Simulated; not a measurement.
A starting guess for ZrTa:

```yaml
crystal:
  lattice:
    - [4.96307, 0.00000, 0.00000]
    - [0.00000, 3.28510, 0.00000]
    - [0.00000, 0.00000, 5.06618]
  atoms:
    - { symbol: Ta, position: [0.25000, 0.00000, 0.81200] }
    - { symbol: Ta, position: [0.75000, 0.00000, 0.18800] }
    - { symbol: Zr, position: [0.25000, 0.50000, 0.31300] }
    - { symbol: Zr, position: [0.75000, 0.50000, 0.68700] }
```

Question: What pressure and largest force component does DFT-PBEsol with PAW potentials find here?

Answer: -5.0 GPa and 1.17 eV/Å.

Question: Cell and atoms are relaxed under the start's symmetry. What changes?

Answer: The volume shrinks by 3.6 % and the energy changes by -93 meV/atom; space group Pmma. Structure at the end of this first relaxation, on a coarse k-mesh:
```yaml
crystal:
  lattice:
    - [4.65064, 0.00000, 0.00000]
    - [0.00000, 3.49891, 0.00000]
    - [0.00000, 0.00000, 4.89269]
  atoms:
    - { symbol: Ta, position: [0.25000, 0.00000, 0.80629] }
    - { symbol: Ta, position: [0.75000, 0.00000, 0.19371] }
    - { symbol: Zr, position: [0.25000, 0.50000, 0.27661] }
    - { symbol: Zr, position: [0.75000, 0.50000, 0.72339] }
```

The start of the workflow was typed in or built on a structure type; neither database checked (COD, Materials Project) lists it. Whether it is the stable phase at ambient conditions was not checked. Symmetry was held in the PBEsol relaxation; its stability against distortions is not shown here. The run is not spin-polarised. Its formation energy is positive at this level, so the cell may be metastable or incomplete. Spin–orbit coupling is left out wherever it is not named.

Potentials: the later of the program's two PAW sets.
